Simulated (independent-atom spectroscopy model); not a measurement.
X-ray reflectivity of InP / Si

Simulated: specular X-ray reflectivity by Parratt recursion with Névot-Croce roughness and Henke factors; no beam divergence or background; θ is the grazing angle of incidence, not 2θ. Photon energy 6930.3 eV; layers from the top.

```tsv
layer	density (g/cm³)	thickness (nm)	roughness of its top (nm)
InP	4.24	46.8	0.54
Si	2.33	substrate	0.8
```

```
θ (°)  log₁₀ R
 0.07    -0.02
 0.09    -0.03
 0.11    -0.03
 0.13    -0.04
 0.15    -0.05
 0.17    -0.06
 0.19    -0.07
 0.21    -0.08
 0.23    -0.09
 0.25    -0.11
 0.27    -0.14
 0.29    -0.18
 0.31    -0.26
 0.33    -0.45
 0.35    -0.71
 0.37    -0.86
 0.39    -1.18
 0.41    -1.23
 0.43    -1.27
 0.45    -1.54
 0.47    -1.74
 0.49    -1.63
 0.51    -1.67
 0.53    -1.93
 0.55    -2.16
 0.57    -2.04
 0.59    -1.98
 0.61    -2.13
 0.63    -2.43
 0.65    -2.48
 0.67    -2.32
 0.69    -2.31
 0.71    -2.51
 0.73    -2.79
 0.75    -2.76
 0.77    -2.60
 0.79    -2.60
 0.81    -2.80
 0.83    -3.07
 0.85    -3.03
 0.87    -2.86
 0.89    -2.86
 0.91    -3.04
 0.93    -3.31
 0.95    -3.30
 0.97    -3.12
 0.99    -3.09
 1.01    -3.24
 1.03    -3.50
 1.05    -3.55
```

The reflectivity stays below one half from 0.33° on. Away from its ends the grid shows 6 minima deeper than 0.02 in log₁₀ R, and log₁₀ R is -3.6 at 1.05°.
